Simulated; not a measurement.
Q: Each is relaxed and computed with PBEsol (plane waves, PAW). Which is the only metal?
A. AlMo2C, P6_3/mmc (Al on 2d, Mo on 4f, C on 2a)
B. Al3BC3, P6_3cm (Pearson symbol hP42)
C. AlN, rock salt
D. AlP, P6_422 (Al on 3c, P on 3d)

A: A, AlMo2C, P6_3/mmc (Al on 2d, Mo on 4f, C on 2a). AlMo2C: metal; Al3BC3: gap 1.64 eV (indirect); AlP: gap 0.84 eV (indirect); AlN: gap 4.55 eV (indirect). Typed or built starts, not in the databases checked: AlMo2C, P6_3/mmc (Al on 2d, Mo on 4f, C on 2a); AlP, P6_422 (Al on 3c, P on 3d). Not the usual ambient phase: AlP, P6_422 (Al on 3c, P on 3d); AlN, rock salt. Standing as an ambient phase not checked: Al3BC3, P6_3cm (Pearson symbol hP42). All cells were relaxed under the symmetry of their starts (and spin orders); stability against distortions was not tested throughout. Named crystals with no word on spin ran without spin polarisation. Spin–orbit coupling is left out wherever it is not named.

Potentials: the earlier of the program's two PAW sets. The files were generated under PBE; for other functionals the program regenerates the frozen cores, and for LDA and PBEsol the local potential too.
